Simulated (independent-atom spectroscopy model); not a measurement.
# X-ray reflectivity of Sc / Si

Model calculation of the specular X-ray reflectivity by Parratt recursion with Névot-Croce roughness and Henke factors; no beam divergence or background; θ is the grazing angle of incidence, not 2θ. Photon energy 17479.3 eV; layers from the top.

| layer | density (g/cm³) | thickness (nm) | roughness of its top (nm) |
| --- | --- | --- | --- |
| Sc | 2.85 | 15.7 | 0.21 |
| Si | 2.33 | substrate | 0.64 |

(θ (°), log₁₀ R): (0.080, -0.02), (0.110, -0.36), (0.140, -1.18), (0.170, -1.90), (0.200, -2.07), (0.230, -2.28), (0.260, -2.67), (0.290, -2.95), (0.320, -2.99), (0.350, -3.11), (0.380, -3.37), (0.410, -3.58), (0.440, -3.60), (0.470, -3.67), (0.500, -3.86), (0.530, -4.05), (0.560, -4.08), (0.590, -4.11), (0.620, -4.25), (0.650, -4.41), (0.680, -4.47), (0.710, -4.49), (0.740, -4.58), (0.770, -4.72), (0.800, -4.79), (0.830, -4.82), (0.860, -4.88), (0.890, -4.99), (0.920, -5.07), (0.950, -5.11), (0.980, -5.16), (1.010, -5.24), (1.040, -5.32), (1.070, -5.37), (1.100, -5.41), (1.130, -5.48), (1.160, -5.55), (1.190, -5.61), (1.220, -5.65), (1.250, -5.71)

The reflectivity stays below one half from 0.11° on. Away from its ends the grid shows no minima deeper than 0.02 in log₁₀ R, and log₁₀ R is -5.7 at 1.25°.
